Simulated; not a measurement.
# RaAl3, relaxed from a TiAl3-type start to space group Fm-3m (read at 0.02 Å)

Method: PBEsol, scalar-relativistic; no spin polarisation; PAW, 600 eV, 8×8×8 k-mesh, Gaussian smearing of 0.05 eV; PAW files: the program's generated set soft_2.

```
CELL_PARAMETERS angstrom
-2.60648 2.60648 3.68292
2.60648 -2.60648 3.68292
2.60648 2.60648 -3.68292
ATOMIC_POSITIONS crystal
Ra 0.00000 0.00000 0.00000
Al 0.50000 0.50000 0.00000
Al 0.75000 0.25000 0.50000
Al 0.25000 0.75000 0.50000
```

The cell came from substitution into a structure type; no database entry of this phase was matched, which doesn't show that none exists.

The cell is relaxed to zero pressure at this level.

Path: Γ–X–P–N–Γ–M–S | S0–Γ | X–R | G–M, with Γ = (0.000, 0.000, 0.000), X = (0.000, 0.000, 0.500), P = (0.250, 0.250, 0.250), N = (0.000, 0.500, 0.000), M = (0.500, 0.500, -0.500), S = (0.375, 0.625, -0.375), S0 = (-0.375, 0.375, 0.375), R = (-0.250, 0.250, 0.500), G = (0.500, 0.500, -0.250) in reciprocal vectors of the calculation's cell.

**Question.** Is it a metal or an insulator, and if it has a gap, where are the band edges on this path?

**Answer.** A metal: bands cross the Fermi level.

Bands as a text map, energy in eV from the Fermi level (dashes), each leg drawn with the same width:
```
  3.71 |      *   **            *         *   * * ***          **      **    
  3.43 |   *     ** ***       * **     *     *****    * *     ** ******  **  
  3.14 |  * ** **  **  * *     *      * ** **    *****  *   **  **     **  **
  2.86 |    ***      ** ***      *      ***         *             *****      
  2.57 |     *         ** **   **        *            **                     
  2.29 |      *      ***   ** *   *       *         *  * *       ******      
  2.00 | *  *  ****** ***   **       *  *  *****  **     *  *****  **  ******
  1.71 |   **    *   *   **       **   **     * **** *        *  **  **   *  
  1.43 |***       * *      *        ***        **   *  ** **   *       * *   
  1.14 |   **      *     *  *  **      **       **    *  *      *       *    
  0.86 |  *  *    **      *****    *  *  *     *  ** *         **      * *   
  0.57 | ***     *  *        **  *   ***      *     * *  **   *  *           
  0.29 |**    ***    *      *  *    **    ****             ***    *   *   ***
  0.00 |*-------------****---------**----------------*-*--**-------***-------
 -0.29 |  *          * *  **    ***   *               *** *       *  *       
 -0.57 |            *   * *        *                  * **       *    *      
 -0.86 | *         *     * *         *                   *      *      **    
 -1.14 | *      ***                  *               * **    ***         **  
 -1.43 |     ****           *     **     ***********   ** * **            ***
 -1.71 |*****    *              *********     **    ***  ***  *              
 -2.00 |  *       *      ********               ****     *     *         *   
 -2.29 |*          *                *                     **    *       *    
 -2.57 | * *        *   *   *      * * *                *        *     *     
 -2.86 |             ***                                          *****      
 -3.14 |  *                *      *   *                  *                   
 -3.43 |    *             *             *              **                    
 -3.71 |   * *           *       *     * *                                   
 -4.00 |    * *****     *       *       * *******     **    ****        *****
        Γ      X      P      N      Γ      M      SS       ΓX      RG       M
```

The calculation's cell holds 29 valence electrons, an odd number. Without magnetic order each band takes two, so one stays part-filled and the crystal must be a metal.

Spin–orbit coupling, which matters for such heavy elements, is left out.

Cost: the PBEsol single point behind this (4 atoms in its input) took 29 s of wall time on 4 threads (processor not recorded). The program was a development build.
